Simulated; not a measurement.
Here is the system:

C:
```
CELL_PARAMETERS angstrom
     -2.43779     3.90574     1.60766
      2.43779    -3.90574     1.60766
      2.43779     3.90574    -1.60766
ATOMIC_POSITIONS crystal
  C  0.41155 0.00000 0.91155
  C  0.58845 0.50000 0.58845
  C  0.58845 0.00000 0.08845
  C  0.41155 0.50000 0.41155
  C  0.44881 0.87563 0.57317
  C  0.80246 0.87563 0.92683
  C  0.55119 0.12437 0.42683
  C  0.19754 0.12437 0.07317
```

This is the PBEsol-relaxed structure.

Question: All from PBEsol in a plane-wave PAW code, unless another level is named. Give the electronic character.

Answer: no gap, with almost no states at the Fermi level (zero-gap or semimetallic).

Question: Give the HSE06 gap on the PBEsol cell.

Answer: 0.29 eV (a hybrid on a coarse mesh can open a false gap in a semimetal).

Space group Imma. The start of the workflow was typed in or built on a structure type; neither database checked (COD, Materials Project) lists it. It is not the phase usual at ambient conditions (space group No. 194, 227). The cell was relaxed with PBEsol under the symmetry of its start; of distortions, only those at the zone centre were tested.

Potentials: the earlier of the program's two PAW sets. The files were generated under PBE; for other functionals the program regenerates the frozen cores, and for LDA and PBEsol the local potential too.
